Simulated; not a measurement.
Given:

Relaxed hypothetical CeO2 (CdI2 type):

```yaml
crystal:
  lattice:
    - [3.56815, 0.00000, 0.00000]
    - [-1.78408, 3.09011, 0.00000]
    - [0.00000, 0.00000, 4.33165]
  atoms:
    - { symbol: Ce, position: [0.00000, 0.00000, 0.00000] }
    - { symbol: O, position: [0.66667, 0.33333, 0.20611] }
    - { symbol: O, position: [0.33333, 0.66667, 0.79389] }
```

In this cell atom 3 (O, nearest neighbour Ce at 2.245 Å; its periodic images, 3.6 Å or more away, move with it) is moved by s along Cartesian [110], unit vector (0.707, 0.707, 0.000); all other atoms and the cell stay fixed.

Computed with PBEsol-D3(BJ) (plane waves to 420 eV, PAW, scalar-relativistic). k mesh 9×9×6 (Γ-centred), Fermi-Dirac smearing 0.05 eV. The energy includes the smearing's −TS. CeO2 is run without spin polarisation. CeO2 was placed on the CdI2 prototype; in this space group it isn't among the measured cells at hand, so it is a hypothetical phase, unless it forms under other conditions; the measured ambient cells at hand have space group No. 225. CeO2 was relaxed with its symmetry unable to fall. The PAW data are the program's earlier set. The f-shell state is unchecked: a lower one may exist. ΔE is measured from the undisplaced structure.

The scan covers s from -0.220 to 0.220 Å in 11 points.

**Question.** Is the energy the same for displacements of ±0.220 Å, and if not, which side lies higher?

**Answer.** Not even: the positive side lies higher at ±0.220 Å. With its periodic images moving along, the atom's site symmetry in this cell is 3m..

**Question.** What is the force constant k = d²E/ds² of this move at s = 0?

**Answer.** 5.74 eV/Å².

(A displaced cell: forces are minus the slopes of the energy, force constants its curvatures, and phonons follow from these.)
